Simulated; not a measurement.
Settings compared: B₄W₃

The command:

```bash
dft run input.yaml --threads 1 --pin off --max-ram 2560MiB --backend cpu --events-out ev --progress --plain --runs-dir out
```

Input:

```yaml
crystal:
  lattice:
    - [0.0, 3.220432, 0.0]
    - [3.138345, 0.0, 0.0]
    - [1.569172, 1.610216, -6.95901]
  atoms:
    - { symbol: W, position: [0.0, 0.0, 0.0] }
    - { symbol: W, position: [0.31247, 0.81247, 0.37506] }
    - { symbol: W, position: [0.68753, 0.18753, 0.62494] }
    - { symbol: B, position: [0.4345, 0.4345, 0.131] }
    - { symbol: B, position: [0.5655, 0.5655, 0.869] }
    - { symbol: B, position: [0.13649, 0.63649, 0.72702] }
    - { symbol: B, position: [0.86351, 0.36351, 0.27298] }
  symmetry: { tolerance: 0.0003 }
kpoints:
  mp_grid: { grid: [6, 6, 6], shift: [0, 0, 0] }
magnetization:
  spin_polarized: false
scf:
  occupations: { method: fermi_dirac }
hamiltonian:
  pseudopotentials: { kind: paw }
  xc: pbe
basis:
  ecutwfc: 420
output:
  forces: true
  stress: true
  eigenvalues: true
```

Origin of the cell: a known structure type with other elements, at an estimated volume, so it need not be a known compound.

The smearing width isn't typed, so it takes its default of 0.1 eV.

Output of this run (shortened):

```
Pseudopotentials: kind: paw
Pseudopotential: W, paw, valence charge 14, recommended cutoff 420 eV (normal), W.paw
Pseudopotential: B, paw, valence charge 3, recommended cutoff 420 eV (normal), B.paw
Functional definition: PBE
  exchange = pbe_x(kappa = kappa, mu = beta*pi^2/3)
  correlation = pbe_c(beta = beta)
Crystal: 7 atoms, lattice volume = 70.334 Å³
Basis set: ecut = 420 eV, 1387 PW (Γ), exchange–correlation on 48×48×100 points (8 copies of the dense FFT grid, shifted against one another)
Bands: 34, of which v1, the nominal top of the filled ones, is band 27 counted from 1 (26 counted from 0)
Symmetry: 8 space group operations
Space group: Immm (ITA 71), of the structure as read, at distance tolerance 1.2e-3 Å
k-points: 46 of 216
[… 4 lines left out …]
Initial density: superposition of atomic densities (neutral atoms: chi_scale 0, normalization atom), corrected by the library's trained network
Functional: x = pbe(κ = 0.804, μ = 0.219515), c = pbe(β = 0.066725)
SCF iter   1: F=—  HF=-31779.742319 eV  Δρ=4.29e-3  dr2=1.41e-2
SCF iter   2: F=—  HF=-31779.740855 eV  Δρ=2.37e-3  dr2=4.30e-3
SCF iter   3: F=—  HF=-31779.740389 eV  Δρ=2.55e-4  dr2=4.71e-5
SCF iter   4: F=—  HF=-31779.740379 eV  Δρ=4.11e-5  dr2=1.96e-6
SCF iter   5: F=—  HF=-31779.740378 eV  Δρ=1.01e-5  dr2=1.43e-7
SCF iter   6: F=-31779.740378 eV  HF=-31779.740378 eV  Δρ=1.46e-6  dr2=2.80e-9
SCF 1 converged in 6 iterations: F = -31779.740378 eV  dr2 = 2.80e-9
SCF converged after 6 iterations
Free energy (F): -31779.740378 eV
Harris-Foulkes:  -31779.740378 eV  (|F-HF|=1.94e-9)
Internal energy: -31779.659794 eV  (E = F + TS)
E sigma→0 (E₀):  -31779.700086 eV
Entropy (-TS):   -0.080584 eV (-11.512 meV/atom)
Fermi energy:    20.623011 eV
--- Per-component energies (eV) ---
  E_band       = -216.246155
  E_kinetic    = 1553.011429
  E_local      = -2086.894622  (includes V_loc(G=0)·N_el)
  E_nonlocal   = 43.900410
  E_hartree    = 767.066623
  E_xc         = -932.633962
  E_vxc        = -873.480372  (∫ρ·V_xc dr)
  E_paw        = -26002.319338  (= ΣΔE_a)
  E_vpaw       = -386.916026  (= ΣTr[D̂ρ^β])
  E_aug_tail   = -0.000179  (compensation charges beyond the density's cutoff)
  E_ewald      = -5121.790155
  E_smearing   = -0.080584  (= −TS)
  Σ components = -31779.740378   (vs F -31779.740378, Δ=0.00e0)
--- Forces (eV/Å), atoms counted from 1 ---
  atom   1  W     -0.000000     0.000000     0.000000
  atom   2  W      0.000000    -0.000000     1.232083
  atom   3  W     -0.000000     0.000000    -1.232083
  atom   4  B      0.000000    -0.000000     0.182216
  atom   5  B     -0.000000     0.000000    -0.182216
  atom   6  B     -0.000000     0.000000    -0.142167
  atom   7  B      0.000000    -0.000000     0.142167
  max |Σ_I F_I| component: 2.78e-17 eV/Å
--- Stress (GPa, compression-positive) ---
       -1.396869      -0.000000      -0.000000
       -0.000000     -16.474934      -0.000000
       -0.000000      -0.000000      -8.903813
  P = ⅓ Tr σ = -8.9252 GPa (-89.252 kbar)
```

The same input was run again with these changes:

1. `basis.xc_grid` default → 1; `crystal.symmetry` { tolerance: 0.0003 } → { detect: false }
2. `hamiltonian.dispersion` default → d4; `scf.algorithm` default → density_mixing
3. `hamiltonian.dispersion` default → d4
4. `scf.mixing` default → { algorithm: anderson, beta: 1.0, ndim: 1, preconditioner: none }; `scf.max_iter` default → 75

| run | end | SCF iterations | P (GPa) | max force component (eV/Å) | moment (μB) | ΔE(σ→0) (meV/atom) |
| --- | --- | --- | --- | --- | --- | --- |
| base | converged | 6 | -8.93 | 1.232 | – | 0 |
| 1 | converged | 6 | -8.93 | 1.232 | – | 0.00 |
| 2 | converged | 6 | -16.59 | 1.270 | – | – |
| 3 | converged | 6 | -16.59 | 1.270 | – | – |
| 4 | cut by time | 44 | – | – | – | – |

Energies are compared only where functional, datasets, charge and starting cell are the same.

Caveats of the base run: no moments, though an odd count or open d shells may carry them; no spin-orbit coupling, though heavy elements are present; the k mesh is coarse if the cell is a metal.

The base run ran for 2.5 s on 1 thread of AMD EPYC 9R14 (Zen 4), on a shared host, peak memory 0.44 GiB, from the program's own first density.
